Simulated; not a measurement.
SnS:
```cif
data_S4Sn4
_chemical_formula_sum 'Sn4 S4'
_space_group_name_H-M_alt 'Fm-3m'
_space_group_IT_number 225
_space_group_name_Hall '-F 4 2 3'
_cell_length_a 5.84435
_cell_length_b 5.84435
_cell_length_c 5.84435
_cell_angle_alpha 90.000
_cell_angle_beta 90.000
_cell_angle_gamma 90.000
loop_
_atom_site_label
_atom_site_type_symbol
_atom_site_symmetry_multiplicity
_atom_site_Wyckoff_symbol
_atom_site_fract_x
_atom_site_fract_y
_atom_site_fract_z
_atom_site_occupancy
Sn1 Sn 4 b 0.50000 0.50000 0.50000 1
S1 S 4 a 0.00000 0.00000 0.00000 1
```
(The calculation used a cell of 2 atoms; values per cell refer to that cell.)

Relaxed with PBE (plane waves, PAW). Indices refer to the conventional cell of Fm-3m, a = b = c = 5.844 Å, α = β = γ = 90.00°.

Question: Simulate the powder diffraction pattern (Co Kα, λ = 1.79026 Å; lines above 1 %) up to 2θ = 90°.

Answer: Simulated powder pattern, Co Kα, λ = 1.79026 Å (kinematic, ideal powder, no thermal factors, no anomalous dispersion; the 30 strongest lines at most, above 1 %, up to 2θ = 90°):

| 2θ (°) | d (Å) | I/Imax (%) | hkl |
|---|---|---|---|
| 30.77 | 3.374 | 60 | (111) |
| 35.68 | 2.922 | 100 | (200) |
| 51.34 | 2.066 | 70 | (220) |
| 61.06 | 1.762 | 28 | (311) |
| 64.09 | 1.687 | 24 | (222) |
| 75.56 | 1.461 | 11 | (400) |
| 83.77 | 1.341 | 12 | (331) |
| 86.46 | 1.307 | 33 | (420) |

The start of the workflow was typed in or built on a structure type; the Crystallography Open Database files this formula in space group No. 225, but the cells were not matched. It is not the phase usual at ambient conditions (space group No. 62). The cell keeps a stress of up to 0.2 GPa. The PBE relaxation kept the symmetry of its start; its stability against distortions is not shown here. The volume moved by 17 % from the start of the relaxation. Spin–orbit coupling is left out wherever it is not named.

Potentials: the earlier of the program's two PAW sets.
